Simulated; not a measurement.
ZnCu2GeS4:
```yaml
crystal:
  lattice:
    - [-2.65330, 2.65330, 5.26372]
    - [2.65330, -2.65330, 5.26372]
    - [2.65330, 2.65330, -5.26372]
  atoms:
    - { symbol: Cu, position: [0.00000, 0.00000, 0.00000] }
    - { symbol: Cu, position: [0.75000, 0.25000, 0.50000] }
    - { symbol: Zn, position: [0.25000, 0.75000, 0.50000] }
    - { symbol: Ge, position: [0.50000, 0.50000, 0.00000] }
    - { symbol: S, position: [0.62704, 0.61940, 0.49226] }
    - { symbol: S, position: [0.12714, 0.13479, 0.50774] }
    - { symbol: S, position: [0.38060, 0.87286, 0.00764] }
    - { symbol: S, position: [0.86521, 0.37296, 0.99236] }
```

Relaxed with r²SCAN. Special points in fractions of this cell's reciprocal vectors: Γ (0.000, 0.000, 0.000); X (0.000, 0.000, 0.500); P (0.250, 0.250, 0.250); N (0.000, 0.500, 0.000); M (0.500, 0.500, -0.500); S (0.314, 0.686, -0.314); S0 (-0.314, 0.314, 0.314); R (-0.127, 0.127, 0.500); G (0.500, 0.500, -0.127).

### Question
List the band energies nearest the valence-band maximum at these points for plane-wave PAW r²SCAN.

### Answer
In eV from the valence-band maximum; about four levels below and three above (degenerate sets whole), none deeper than 8.9 eV; points with the same levels are listed once.

```
k                          below           above
-  -----------------------------  --------------
Γ         -1.47 -0.09 -0.09 0.00  1.02 2.22 3.23
X        -0.87 -0.62 -0.45 -0.44  1.15 2.82 3.38
P        -0.82 -0.79 -0.63 -0.46  1.41 3.29 3.40
N        -1.18 -1.09 -1.03 -0.47  2.19 3.48 3.55
M  -1.23 -1.23 -0.95 -0.90 -0.90  1.78 2.41 2.41
S        -1.32 -1.14 -0.76 -0.45  1.99 2.89 3.47
R        -0.90 -0.73 -0.62 -0.57  1.39 3.00 3.82
```

Space group I-4. The r²SCAN relaxation kept the symmetry of its start. The run is not spin-polarised. Spin–orbit coupling is left out wherever it is not named.

Potentials: the later of the program's two PAW sets.
